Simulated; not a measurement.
# Property card for Si$_{3}$N$_{4}$

Si$_{3}$N$_{4}$:
Space group Fd-3m, origin choice 1 (No. 227); a = b = c = 7.744 Å, α = β = γ = 90.00°

| atom | site | symmetry | x | y | z |
|---|---|---|---|---|---|
| Si | 16c | .-3m | 0.1250 | 0.1250 | 0.1250 |
| Si | 8b | -43m | 0.5000 | 0.5000 | 0.5000 |
| N | 32e | .3m | 0.3676 | 0.3676 | 0.3676 |
(The calculation used a cell of 14 atoms; values per cell refer to that cell.)

Space group Fd-3m (No. 227); conventional cell a = 7.744 Å, b = 7.744 Å, c = 7.744 Å, α = 90.00°, β = 90.00°, γ = 90.00°.

Method: PBEsol (plane waves, PAW). Structure relaxed to zero pressure with the same functional. Other levels are named where they apply.

**Cell and energy**

```json
{
 "volume_per_atom": "8.29 Å³",
 "density": "4.01 g/cm³",
 "Formation energy from the elements (no fitted shifts)": "-1.14 eV/atom"
}
```

**Electronic structure**

```json
{
 "band_gap": "3.29 eV (indirect)",
 "valence_band_maximum": "on the K–Γ line, 56 % of the way from K",
 "conduction_band_minimum": "at Γ",
 "smallest_direct_gap_on_the_standard_path": "3.32 eV",
 "Electron effective mass, band 1 of 3 at the edge": "0.59 along [100], 0.47 along [110], 0.44 along [111] (mₑ)",
 "Electron effective mass, band 2 of 3 at the edge": "0.33 along [100], 0.38 along [110], 0.36 along [111] (mₑ)",
 "Electron effective mass, band 3 of 3 at the edge": "0.33 along [100], 0.33 along [110], 0.36 along [111] (mₑ)",
 "hole_effective_mass": "0.35, 1.1, 5.6 mₑ (principal values)",
 "HSE06 gap on the PBEsol cell": "4.73 eV"
}
```

**Mechanics**

```json
{
 "Bulk modulus (Birch–Murnaghan fit)": "307 GPa",
 "Pressure derivative B′": "4.1",
 "Elastic constants (relaxed ions, GPa)": "C11 = 535, C12 = 194, C44 = 332",
 "mechanical_stability": "stable (all eigenvalues of C positive)",
 "hill_bulk_and_shear_moduli": "308 and 254 GPa",
 "Young's modulus": "597 GPa",
 "Poisson's ratio": "0.18",
 "debye_temperature_from_the_elastic_constants": "1290 K"
}
```

**Dielectric response**

```json
{
  "Electronic dielectric constant ε∞ (DFPT)": "5.31",
  "Static dielectric constant ε0 (ions relaxed, cell fixed)": "12.6",
  "Born charges (a third of the trace)": "Si +3.59 to +3.67, N -2.73 e"
}
```

**Phonons**

```json
{
 "Highest zone-centre frequency (without LO–TO term)": "954 cm⁻¹",
 "zone_centre_stability": "no imaginary mode at Γ"
}
```

The PBEsol relaxation kept the symmetry of its start. The references are the lowest solids computed at this level, not always the standard phases (solids in place of the gases).

Potentials: the later of the program's two PAW sets.
